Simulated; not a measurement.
**Property card for two-dimensional Ta2NO2**

Ta$_{2}$NO$_{2}$:
```
CELL_PARAMETERS angstrom
      3.11778     0.00000     0.00000
     -1.55889     2.70007     0.00000
      0.00000     0.00000    35.00000
ATOMIC_POSITIONS crystal
  O  0.33333 0.66667 0.43573
  Ta 0.66667 0.33333 0.46622
  N  0.00000 0.00000 0.50000
  Ta 0.33333 0.66667 0.53378
  O  0.66667 0.33333 0.56427
```
The layer is periodic in x and y and isolated along z.

Method: the unnamed program at the r²SCAN+D4 level (PAW). Lattice and atoms are relaxed at this level; other levels are named.

Structure:

| Quantity | Value |
|---|---|
| In-plane lattice | a = 3.118 Å |
| Distance between the outermost nuclei | 4.50 Å |

Electronic structure:

| Item | Result |
|---|---|
| Electronic character | metallic |
| Work function | 5.26 eV |
| Gap with spin–orbit coupling | none |

Charges:

| Quantity | Value |
|---|---|
| Bader charges | O -1.28, Ta +2.26, N -1.97 e |

Space group P-3m1 (M2XT2 MXene (fcc sites)-type). The layer was typed in or built on a layer type; whether it exists free-standing was not checked. The cell was relaxed with r²SCAN+D4 under the symmetry of its start; its stability against distortions is not shown here. The workflow began spin-polarised and lost its moments. Spin–orbit coupling is left out wherever it is not named.

Potentials: the later of the program's two PAW sets.
